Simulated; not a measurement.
A trial cell of BaTiO3 was relaxed with PBEsol (plane waves to 420 eV, PAW, scalar-relativistic).

Before: R3c, hexagonal axes (No. 161), hR10; a = 5.8668 Å, b = 5.8668 Å, c = 15.4937 Å, α = 90.00°, β = 90.00°, γ = 120.00°.

After relaxation:

Simulated powder pattern, Cu Kα, λ = 1.54184 Å (kinematic, ideal powder, no thermal factors, no anomalous dispersion; the 24 strongest lines at most, above 1 %, up to 2θ = 90°):

```csv
2θ (°),I/Imax (%)
22.28,38
31.68,100
31.76,99
39.01,13
39.14,38
45.47,68
51.15,10
51.25,10.0
56.38,19
56.53,38
56.58,19
66.18,19
66.35,20
70.86,4.4
70.95,4.3
75.27,16
75.40,16
79.58,4.3
79.74,8.3
79.82,4.1
83.80,3.1
84.12,9.9
88.21,3.0
88.45,2.7
```

Identify the relaxed structure from its pattern: crystal system, space group and cell.

Trigonal, R3m, hexagonal axes (No. 160), hR5; a = b = 5.635 Å, c = 6.926 Å, α = β = 90.00°, γ = 120.00°. Sites: Ba 3a (0.000, 0.000, 0.474); Ti 3a (0.000, 0.000, 0.963); O 9b (0.338, 0.169, 0.154).

Index the strongest lines.

22.28° (1 0 -1 1), 31.68° (0 1 -1 2), 31.76° (1 1 -2 0), 45.47° (2 0 -2 2), 56.53° (1 2 -3 2).

No spin polarisation in the result.

The run could not lose the symmetry of its start.

The first start was generated by placing the elements on the sites of a structure type. A measured structure of BaTiO3 has the same space group, R3m (No. 160); the sites were not compared with it. Another known form has space group No. 99.
